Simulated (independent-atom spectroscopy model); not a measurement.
## Angle-resolved photoemission from 4.7 nm Rh on Si

Model calculation of the angle-resolved photoelectron peak ratio of a uniform film on a substrate, with effective attenuation lengths from TPP-2M inelastic mean free paths (nominal band gaps) corrected for elastic scattering by the single-scattering albedo, Dirac-Hartree-Slater cross sections, magic-angle geometry in the dipole approximation. Angles are from the surface normal. Film Rh (12.03 g/cm³) on Si (2.33 g/cm³), photon energy 1486.7 eV, peaks Rh 3d5/2 (film) and Si 2s (substrate).

Attenuation lengths: 1.22 nm for the film peak in the film, 1.36 nm for the substrate peak in the film and 2.75 nm in the substrate.

The ratio is R = R∞·[1 − exp(−d/(L_f cos θ))]/exp(−d/(L_s cos θ)), with L_f and L_s the first two lengths and R∞ = 5.389 the ratio of the bulk signals, which holds the third.

```csv
emission angle (°),film/substrate ratio
0,167
10,176
20,209
30,288
```
